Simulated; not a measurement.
# SrCd and its competing phases

Computed with an electronic-structure code, DFT PBE, scalar-relativistic, plane waves, PAW. All cells share a 420 eV cutoff and Γ-centred k meshes spaced at most about 0.3 Å⁻¹ (about 0.25 or finer for metals, 2π included). No spin polarisation.

The zero of energy is the elements' standard structures at the same level; no fitted shifts are applied.

All energies are static (0 K, no zero-point motion).

The competitors are the elements and 4 reference phases of this chemical system (from databases or known types: Sr5Cd3, SrCd, SrCd11, SrCd2), relaxed at the same level; other known phases may be missing.

The candidate was reached from: random cell.

```xyz
2
Lattice="0.0000 3.4128 3.4128 3.4128 0.0000 3.4128 3.4128 3.4128 0.0000" Properties=species:S:1:pos:R:3 pbc="T T T"
Sr    0.0000    0.0000    0.0000
Cd    3.4128    3.4128    3.4128
```

Q: Is it stable, and against what?

A: Not the lowest form: another structure of the same formula lies lower. Its formation energy is -0.158 eV/atom. The lowest competing phase at this composition is this:

```json
{"phase": "SrCd", "space group": "Pm-3m (No. 221)", "source": "COD", "share of atoms": "1.0000", "ΔE_f (eV/atom)": "-0.338"}
```

The candidate lies 180 meV/atom above this phase. The candidate matches no cell in the subsets of the Crystallography Open Database and the Materials Project at hand. It is metastable at best. Whether it is a true minimum wasn't tested by phonons. It has the rock salt type.
